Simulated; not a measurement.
Values for one crystal, relaxed and computed with r²SCAN in a plane-wave PAW code; other levels are named.

* **Volume per atom**: 14.75 Å³
* **Electronic character**: metallic (no gap)
* **Bulk modulus (Birch–Murnaghan fit)**: 184 GPa
* **Formation energy from the elements (no fitted shifts)**: -1.17 eV/atom
* **Density of states at the Fermi level**: 0.32 states/eV per atom (mean over ±0.08 eV)
* **Gap with spin–orbit coupling**: none (metallic)
* **Pressure derivative B′**: 4.1

Pick the material that matches.
(A) Hf2SiN, P6_3/mmc (Si on 2d, Hf on 4f, N on 2a)
(B) SiNi, Pnma (Si on 4c, Ni on 4c)
(C) YTaN3, R3c (Y on 6a, Ta on 6a, N on 18b)
(D) Mo2N, anti-anatase

A, Hf2SiN, P6_3/mmc (Si on 2d, Hf on 4f, N on 2a)

The start of the workflow was typed in or built on a structure type; neither database checked (COD, Materials Project) lists it. Whether it is the stable phase at ambient conditions was not checked. The r²SCAN relaxation kept the symmetry of its start; its stability against distortions is not shown here. No spin polarisation was allowed. The references are the lowest solids computed at this level, not always the standard phases (solids in place of the gases). Spin–orbit coupling is left out wherever it is not named.

Potentials: the earlier of the program's two PAW sets.
